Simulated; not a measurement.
Input file for the program:

Input:
```yaml
crystal:
  lattice:
    - [3.0319410258, 0.0, 0.0]
    - [-1.5159705129, 2.6257379511, 0.0]
    - [0.0, 0.0, 3.2246505404]
  atoms:
    - { symbol: Ti, position: [0.0, 0.0, 0.0] }
    - { symbol: B, position: [0.3333333333, 0.6666666667, 0.5] }
    - { symbol: B, position: [0.6666666667, 0.3333333333, 0.5] }
kpoints:
  mp_grid: { grid: [15, 15, 13] }
basis: { xc_grid: 2 }
hamiltonian:
  xc: pbe
  pseudopotentials: { kind: paw }
scf:
  occupations: { method: gaussian, width: 0.05 }
relax:
  f_tol: 0.01
  max_steps: 60
  cell: { stress_tol: 0.03 }
output: { eigenvalues: true }
```

Output (shortened):

```
Pseudopotential: Ti, paw, valence charge 12
Pseudopotential: B, paw, valence charge 3
Functional definition: PBE
Crystal: 3 atoms, lattice volume = 25.672 Å³
Basis set: ecut = 420 eV, 503 PW (Γ), exchange–correlation on 48×48×48 points (8 copies of the dense FFT grid, shifted against one another)
Bands: 13, of which v1, the nominal top of the filled ones, is band 9 counted from 1 (8 counted from 0)
Symmetry: 24 space group operations
Space group: P6/mmm (ITA 191), of the structure as read, at distance tolerance 2.9e-5 Å
k-points: 189 of 2925
SCF iter   1: F=—  HF=-2814.694502 eV  |F-HF|=—  |Δ(HF+E_count)|=         —  Δρ=3.06e-3  dr2=1.88e-3  ethr=1.77e-3  ⟨swp⟩=4.4  Hψ=11713  notcnv=0
preconditioner: auto → none
SCF iter   2: F=—  HF=-2814.693943 eV  |F-HF|=—  |Δ(HF+E_count)|=   5.59e-4  Δρ=1.66e-3  dr2=5.87e-4  ethr=1.05e-5  ⟨swp⟩=1.5  Hψ=4395  notcnv=0
SCF iter   3: F=—  HF=-2814.693828 eV  |F-HF|=—  |Δ(HF+E_count)|=   1.15e-4  Δρ=1.42e-4  dr2=4.97e-6  ethr=3.26e-6  ⟨swp⟩=2.8  Hψ=3789  notcnv=0
SCF iter   4: F=—  HF=-2814.693821 eV  |F-HF|=—  |Δ(HF+E_count)|=   6.52e-6  Δρ=2.92e-5  dr2=2.06e-7  ethr=2.76e-8  ⟨swp⟩=2.8  Hψ=3923  notcnv=0
iter 5 did not close the SCF: its close was put off for the readings that it lacked (scf_convergence_deferred on its scf_iter line)
SCF iter   5: F=-2814.693821 eV  HF=-2814.693821 eV  |F-HF|=2.28e-9  |Δ(HF+E_count)|=   2.84e-8  Δρ=4.27e-6  dr2=4.34e-9  ethr=1.15e-9  ⟨swp⟩=2.9  Hψ=3965  notcnv=0
SCF iter   6: F=-2814.693821 eV  HF=-2814.693821 eV  |F-HF|=4.18e-11  |Δ(HF+E_count)|=  1.94e-10  Δρ=6.05e-7  dr2=8.84e-11  ethr=2.41e-11  ⟨swp⟩=1.5  Hψ=7468  notcnv=0
SCF 1 converged in 6 iterations: F = -2814.693821 eV  dr2 = 8.84e-11
relax step   1: F+E_penalty+E_count = -2814.69382131 eV  Δ(F+E_penalty+E_count) = +0.000e0 eV  max|allowed force component| = 4.934e-17 eV/Å  Δτ_max = 0.0000 Å  P = -0.022 GPa  Ω = 25.672 Å³  (6 SCF iters, dr2 threshold 1.00e-7 eV, accepted)
Crystal: 3 atoms, lattice volume = 25.670 Å³
iter 1 solved again at ethr=7.81e-10 eV; its pass at ethr=3.10e-3 eV (dr2=1.41e-7 eV) is discarded
SCF iter   1: F=—  HF=-2814.693831 eV  |F-HF|=—  |Δ(HF+E_count)|=         —  Δρ=1.91e-5  dr2=1.45e-7  ethr=7.81e-10  ⟨swp⟩=2.3  Hψ=14597  notcnv=0
preconditioner: auto → none
SCF iter   2: F=—  HF=-2814.693824 eV  |F-HF|=—  |Δ(HF+E_count)|=   7.12e-6  Δρ=6.88e-6  dr2=1.92e-8  ethr=7.81e-10  ⟨swp⟩=1.9  Hψ=2664  notcnv=0
iter 3 did not close the SCF: its close was put off for the readings that it lacked (scf_convergence_deferred on its scf_iter line)
SCF iter   3: F=-2814.693824 eV  HF=-2814.693824 eV  |F-HF|=1.00e-11  |Δ(HF+E_count)|=   4.77e-9  Δρ=4.73e-7  dr2=3.40e-11  ethr=1.07e-10  ⟨swp⟩=2.3  Hψ=3024  notcnv=0
iter 4 did not close the SCF: its close was put off for the readings that it lacked (scf_convergence_deferred on its scf_iter line)
SCF iter   4: F=-2814.693824 eV  HF=-2814.693824 eV  |F-HF|=0.00e0  |Δ(HF+E_count)|=    0.00e0  Δρ=1.19e-7  dr2=1.37e-12  ethr=1.00e-12  ⟨swp⟩=1.7  Hψ=2833  notcnv=0
iter 5 did not close the SCF: its close was put off for the readings that it lacked (scf_convergence_deferred on its scf_iter line)
SCF iter   5: F=-2814.693824 eV  HF=-2814.693824 eV  |F-HF|=0.00e0  |Δ(HF+E_count)|=    0.00e0  Δρ=1.34e-8  dr2=1.30e-14  ethr=1.00e-12  ⟨swp⟩=1.0  Hψ=2457  notcnv=0
iter 6 did not close the SCF: its close was put off for the readings that it lacked (scf_convergence_deferred on its scf_iter line)
SCF iter   6: F=-2814.693824 eV  HF=-2814.693824 eV  |F-HF|=4.55e-13  |Δ(HF+E_count)|=    0.00e0  Δρ=2.67e-9  dr2=1.61e-15  ethr=1.00e-12  ⟨swp⟩=1.0  Hψ=2457  notcnv=0
SCF iter   7: F=-2814.693824 eV  HF=-2814.693824 eV  |F-HF|=9.09e-13  |Δ(HF+E_count)|=    0.00e0  Δρ=6.00e-10  dr2=1.04e-16  ethr=1.00e-12  ⟨swp⟩=1.0  Hψ=5670  notcnv=0
SCF 2 converged in 7 iterations: F = -2814.693824 eV  dr2 = 1.04e-16
relax step   2: F+E_penalty+E_count = -2814.69382351 eV  Δ(F+E_penalty+E_count) = -2.205e-6 eV  max|allowed force component| = 2.822e-16 eV/Å  Δτ_max = 0.0000 Å  P = -0.006 GPa  Ω = 25.670 Å³  energy of the carried Pulay correction = +1.980e-6 eV  (7 SCF …
Crystal: 3 atoms, lattice volume = 25.670 Å³
iter 1 solved again at ethr=3.01e-9 eV; its pass at ethr=3.10e-3 eV (dr2=5.43e-7 eV) is discarded
SCF iter   1: F=—  HF=-2814.693829 eV  |F-HF|=—  |Δ(HF+E_count)|=         —  Δρ=4.08e-7  dr2=7.10e-12  ethr=3.01e-9  ⟨swp⟩=3.1  Hψ=19081  notcnv=0
preconditioner: auto → none
iter 2 did not close the SCF: its close was put off for the readings that it lacked (scf_convergence_deferred on its scf_iter line)
SCF iter   2: F=-2814.693822 eV  HF=-2814.693822 eV  |F-HF|=8.64e-12  |Δ(HF+E_count)|=   7.09e-6  Δρ=2.47e-7  dr2=2.50e-12  ethr=1.00e-12  ⟨swp⟩=2.2  Hψ=4201  notcnv=0
iter 3 did not close the SCF: its close was put off for the readings that it lacked (scf_convergence_deferred on its scf_iter line)
SCF iter   3: F=-2814.693822 eV  HF=-2814.693822 eV  |F-HF|=4.09e-12  |Δ(HF+E_count)|=  4.55e-12  Δρ=1.60e-7  dr2=1.03e-12  ethr=1.00e-12  ⟨swp⟩=1.0  Hψ=2457  notcnv=0
iter 4 did not close the SCF: its close was put off for the readings that it lacked (scf_convergence_deferred on its scf_iter line)
SCF iter   4: F=-2814.693822 eV  HF=-2814.693822 eV  |F-HF|=0.00e0  |Δ(HF+E_count)|=  4.55e-12  Δρ=6.73e-9  dr2=2.78e-15  ethr=1.00e-12  ⟨swp⟩=1.0  Hψ=2457  notcnv=0
iter 5 did not close the SCF: its close was put off for the readings that it lacked (scf_convergence_deferred on its scf_iter line)
SCF iter   5: F=-2814.693822 eV  HF=-2814.693822 eV  |F-HF|=1.36e-12  |Δ(HF+E_count)|=  9.09e-13  Δρ=3.51e-9  dr2=7.69e-16  ethr=1.00e-12  ⟨swp⟩=1.0  Hψ=2457  notcnv=0
SCF iter   6: F=-2814.693822 eV  HF=-2814.693822 eV  |F-HF|=4.55e-13  |Δ(HF+E_count)|=  9.09e-13  Δρ=2.02e-9  dr2=2.21e-16  ethr=1.00e-12  ⟨swp⟩=1.5  Hψ=5813  notcnv=0
SCF 3 converged in 6 iterations: F = -2814.693822 eV  dr2 = 2.21e-16
relax step   3: F+E_penalty+E_count = -2814.69382238 eV  Δ(F+E_penalty+E_count) = +1.127e-6 eV  max|allowed force component| = 2.822e-16 eV/Å  Δτ_max = 0.0000 Å  P = -0.006 GPa  Ω = 25.670 Å³  stress off target by 6.73e-3 GPa  SCF on the basis re-selected at …
basis re-selected at this cell: Δ(F+E_penalty+E_count) = +1.127e-6 eV, ΔP =  0.000 GPa vs the last step
the relaxation is at rest under the 24 symmetry operations that the run kept from its start: a minimum is not shown …
SCF converged after 6 iterations
Stability not checked: this state was not tested for a lower state beside it, because too few of the mixer's solves of this state at the end of the SCF gave a …
Free energy (F): -2814.693822 eV
Harris-Foulkes:  -2814.693822 eV  (|F-HF|=4.55e-13)
Internal energy: -2814.693466 eV  (E = F + TS)
E sigma→0 (E₀):  -2814.693644 eV
Entropy (-TS):   -0.000357 eV (-0.119 meV/atom)
Fermi energy:    15.186854 eV
--- Per-component energies (eV) ---
  E_band       = -93.819817
  E_kinetic    = 375.925035
  E_local      = -787.756693  (includes V_loc(G=0)·N_el)
  E_nonlocal   = 28.793159
  E_hartree    = 333.944162
  E_xc         = -165.087178
  E_vxc        = -202.784117  (∫ρ·V_xc dr)
  E_paw        = -1204.603669  (= ΣΔE_a)
  E_vpaw       = -175.885624  (= ΣTr[D̂ρ^β])
  E_aug_tail   = 0.000100  (compensation charges beyond the density's cutoff)
  E_ewald      = -1395.908381
  E_smearing   = -0.000357  (= −TS)
  E_closure    = 0.000000  (closes the sum)
  Σ components = -2814.693822   (vs F -2814.693822, Δ=0.00e0)
  [band-id]    e_kinetic+e_local+e_nonlocal+2·e_hartree+e_vxc+e_vpaw+e_augmentation_tail = -93.819817   (vs E_band -93.819817, Δ=-1.88e-8)
--- Forces (eV/Å), atoms counted from 1 ---
  atom   1  Ti     0.00000000     0.00000000     0.00000000
  atom   2  B      0.00000000     0.00000000     0.00000000
  atom   3  B      0.00000000     0.00000000     0.00000000
  max |Σ_I F_I| component: 5.55e-17 eV/Å
--- Stress (GPa, compression-positive) ---
       -0.006731       0.000000       0.000000
        0.000000      -0.006731       0.000000
        0.000000       0.000000      -0.005756
  P = ⅓ Tr σ = -0.0064 GPa (-0.064 kbar)
--- Band table (eV; the first three rows and the last of 189) ---
  k-point 0: bands = ["-41.7607", "-18.1182", "-17.8080", "-17.8080", "1.6538", "12.5443", "12.5443", "12.8542", "13.0543", "17.0585", "17.0585", "18.8246", "18.8246"]
  k-point 1: bands = ["-41.7598", "-18.1300", "-17.8071", "-17.8071", "1.7329", "11.9632", "12.6070", "12.6070", "13.8614", "16.8530", "16.8530", "18.6868", "18.6868"]
  k-point 2: bands = ["-41.7574", "-18.1625", "-17.8045", "-17.8045", "1.9633", "10.9293", "12.7931", "12.7931", "14.6698", "16.3908", "16.3908", "18.2978", "18.2978"]
  k-point 188: bands = ["-41.6859", "-18.2116", "-18.0599", "-18.0599", "6.5962", "6.5962", "9.4148", "12.0080", "12.0080", "17.6767", "19.2795", "19.2795", "19.7749"]
--- Relaxed structure (2 steps of the walk, 2 accepted, 1 SCFs on fresh bases) ---
  F+E_penalty+E_count = -2814.69382238 eV   max|allowed force component| = 2.822e-16 eV/Å   (the final SCF, on the basis selected at the relaxed cell)
  cell:  # Å, volume = 25.6704 Å³
    - [3.0318227368584374, 0.0, 0.0]
    - [-1.5159113684292187, 2.62563550989067, 0.0]
    - [0.0, 0.0, 3.22473384702406]
  atoms:
    - { symbol: Ti, position: [0.0, 0.0, 6.434446986835036e-86] }
    - { symbol: B, position: [0.3333333333333333, 0.6666666666666666, 0.49999999999999994] }
    - { symbol: B, position: [0.6666666666666665, 0.3333333333333333, 0.49999999999999994] }
```

Cost: about 7 core-seconds (a rough figure) on shared cores.

The PBE relaxation kept the symmetry of its start. No spin polarisation was allowed.

Potentials: the later of the program's two PAW sets.

The program is a plane-wave DFT code.
